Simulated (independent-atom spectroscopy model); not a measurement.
Simulated ion backscattering from a thin film (Rutherford cross sections with L'Ecuyer screening, mean atomic weights, no energy loss or resonances); ideal resolution, and atoms about as light as the ion give no peak. Conditions: 2 MeV ⁴He ions, scattering angle 150°.

Q: Which composition gives this spectrum?

| energy (keV) | relative intensity |
| --- | --- |
| 1550 | 37.2 |
| 1614 | 15.2 |
| 1821 | 100.0 |

In this model the signal per atom, relative to the largest, is 0.186 for the peak at 1550, 0.228 for the peak at 1614, 1.00 for the peak at 1821.

A. TbGa₂Ni
B. Tb₃Ga₂Ni₆
C. TbGa₂Ni₃
D. TbGa₄Ni

A: B. Assignments: 1550 Ni, 1614 Ga, 1821 Tb. Intensity over signal per atom gives Ni 37.2/0.186 ≈ 200, Ga 15.2/0.228 ≈ 67, Tb 100.0/1.00 ≈ 100, in the ratio 6 : 2 : 3.
